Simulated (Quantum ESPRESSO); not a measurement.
Field gradients of CaHI from the PAW reconstruction of the field gradient on a scalar-relativistic PBE ground state (a modified build of Quantum ESPRESSO, JTH datasets). The input of pw.x:

```
&CONTROL
  calculation = 'scf'
  prefix = 'x'
  pseudo_dir = './pseudo'
  outdir = './out'
  tprnfor = .true.
/
&SYSTEM
  ibrav = 0
  nat = 6
  ntyp = 3
  ecutwfc = 60
  ecutrho = 240
  occupations = 'fixed'
  nbnd = 22
/
&ELECTRONS
  conv_thr = 1e-11
/
ATOMIC_SPECIES
Ca 40.078 Ca.GGA_PBE-JTH.UPF
H 1.008 H.GGA_PBE-JTH.UPF
I 126.904 I.GGA_PBE-JTH.UPF
CELL_PARAMETERS angstrom
    4.063573400000     0.000000000000     0.000000000000
    0.000000000000     4.063573400000     0.000000000000
    0.000000000000     0.000000000000     9.156267400000
ATOMIC_POSITIONS crystal
Ca     0.000000000000     0.500000000000     0.129802706100
Ca     0.500000000000     0.000000000000     0.870197293900
H      0.500000000000     0.500000000000     0.000000000000
H      0.000000000000     0.000000000000     0.000000000000
I      0.000000000000     0.500000000000     0.697901289700
I      0.500000000000     0.000000000000     0.302098710300
K_POINTS automatic
6 6 3 0 0 0
```
The cell was made here from a computed Materials Project entry: strained by -2 % along the unique axis and by +1 % across it, atoms relaxed (PBE without dispersion, pw.x of Quantum ESPRESSO, symmetry kept). The parent is CaHI in P4/nmm; whether this form has been observed was not checked. Stability against distortions was not tested. The layers lie 3.6 Å apart; this gap hangs on dispersion, and neither it nor the stacking was checked against the measured crystal.

Vzz is the sum of three terms, each taken along its main axis: the smooth valence density, the ions (nucleus and frozen core) with the augmentation charges of all other spheres, and the all-electron minus smooth density in the atom's own sphere. The split hangs on the datasets.  Cores are frozen. Ca, I had no test against all-electron runs. Spin–orbit coupling is left out, a limit on I.

| site | smooth valence density | ions and other spheres | own sphere | Vzz (a.u.) |
|---|---|---|---|---|
| Ca (atoms 1, 2) | 0.094 | -0.094 | (withheld) | (withheld) |
| I (atoms 5, 6) | -0.001 | -0.002 | (withheld) | (withheld) |

Task: What belongs in the gaps?

Result: 
- Ca (atoms 1, 2), own sphere: 0.156
- Ca (atoms 1, 2), Vzz (a.u.): 0.156
- I (atoms 5, 6), own sphere: -0.213
- I (atoms 5, 6), Vzz (a.u.): -0.216
